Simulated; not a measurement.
ZrN:
```cif
data_NZr
_chemical_formula_sum 'N1 Zr1'
_space_group_name_H-M_alt 'P 1'
_space_group_IT_number 1
_cell_length_a 3.24281
_cell_length_b 3.24281
_cell_length_c 3.24281
_cell_angle_alpha 60.000
_cell_angle_beta 60.000
_cell_angle_gamma 60.000
loop_
_space_group_symop_operation_xyz
  'x, y, z'
loop_
_atom_site_label
_atom_site_type_symbol
_atom_site_fract_x
_atom_site_fract_y
_atom_site_fract_z
_atom_site_occupancy
N1 N 0.00000 0.00000 0.00000 1
Zr1 Zr 0.50000 0.50000 0.50000 1
```

Relaxed with r²SCAN.

Decompose the optical modes at the zone centre into irreducible representations, and say which are infrared and Raman allowed.

Point group m-3m: Γ_opt = T1u. Infrared: T1u. Raman: none.

Assign frequencies (DFPT, plane-wave PAW r²SCAN).

T1u 487 cm⁻¹.

Space group Fm-3m (rock salt). The r²SCAN relaxation kept the symmetry of its start; of distortions, only those at the zone centre were tested. The run is not spin-polarised. With an odd number of electrons in the cell and no spin polarisation, the count alone makes it a metal. As this level gives no gap, phonon frequencies hold no LO–TO term and depend on the k-mesh and smearing (Fermi–Dirac, 0.1 eV here).

Potentials: the later of the program's two PAW sets.
